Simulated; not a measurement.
**AuCu3-type RaMg3**

Method: PBEsol, scalar-relativistic; no spin polarisation; PAW, 600 eV, Γ-centred 6×6×6 mesh, 0.05 eV Gaussian smearing; PAW files: the program's generated set soft_2.

```xyz
4
Lattice="5.1403 0.0000 0.0000 0.0000 5.1403 0.0000 0.0000 0.0000 5.1403" Properties=species:S:1:pos:R:3 pbc="T T T"
Ra    0.0000    0.0000    0.0000
Mg    0.0000    2.5702    2.5702
Mg    2.5702    2.5702    0.0000
Mg    2.5702    0.0000    2.5702
```

The start was a prototype's sites filled with these elements, not a measured cell.

The cell has space group Pm-3m (read at 0.01 Å). In it the stress is 0.02, 0.02, 0.02, 0.00, 0.00, 0.00 GPa and the largest force component 0.000 eV/Å. Each change below starts from this cell, without further relaxation. Stress is in GPa, positive in compression, in the order xx, yy, zz, yz, xz, xy; energies are counted from the cell above and are free energies with the smearing's entropy, which match forces and stress in a metal.

Task: One atom was moved along a Cartesian axis, and these forces appeared. Which atom, and about how far?
```
atom  Fx (eV/Å)      Fy     Fz
 Ra1      0.000   0.210  0.000
 Mg2      0.000  -0.223  0.000
 Mg3      0.000   0.013  0.000
 Mg4      0.000   0.001  0.000
```

Result: Atom 2 (Mg) is moved by 0.12 Å along y; the energy changes by 13.4 meV per cell.

Task: A single strain component, atoms carried along, gave the stress 0.02, 0.02, 0.00, 0.00, 0.00, -0.37. Which component, and about how large?

Result: An engineering strain of 3 % in xy; the energy changes by 4.5 meV per cell.

No spin–orbit coupling, a notable omission for heavy elements.

Run times: 3 timed runs behind this (PBEsol single point; inputs of 4 atoms) needed 14 to 30 s of wall time each, on 4 threads (processor not recorded). The program was a development build.
